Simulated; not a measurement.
The relaxed structure here is a generated cell of Rh: the first start was made by placing the elements on the sites of a structure type, and the end was not matched to a known phase here, so it may be hypothetical. Known forms of Rh include space group No. 225.

One stationary structure of Rh. Space group Fmmm (No. 69). Method: PBE (plane waves to 420 eV, PAW, scalar-relativistic).

Space group Fmmm (No. 69); a = 2.6818 Å, b = 4.5745 Å, c = 9.6628 Å, α = 90.00°, β = 90.00°, γ = 90.00°

| atom | site | symmetry | x | y | z |
|---|---|---|---|---|---|
| Rh | 8i | mm2 | 0.0000 | 0.0000 | 0.1282 |
(The calculation used a cell of 2 atoms; values per cell refer to that cell.)

For Rh, the volume per atom is 14.82 Å³ and the band gap is no gap (metallic). The density of states at the Fermi level comes out as about 1.6 states/eV/atom (0.05 eV Fermi–Dirac broadening, 20×20×20 k-mesh) and the shortest distances is Rh–Rh 2.48 Å. The k-mesh comes out as 20×20×20.

The run was done without spin polarisation, so magnetic order was not tested.

The run could not lower the symmetry of its start; a shaken copy of this end point relaxes with PBE to R-3m (No. 166), 0.12 eV/atom lower.
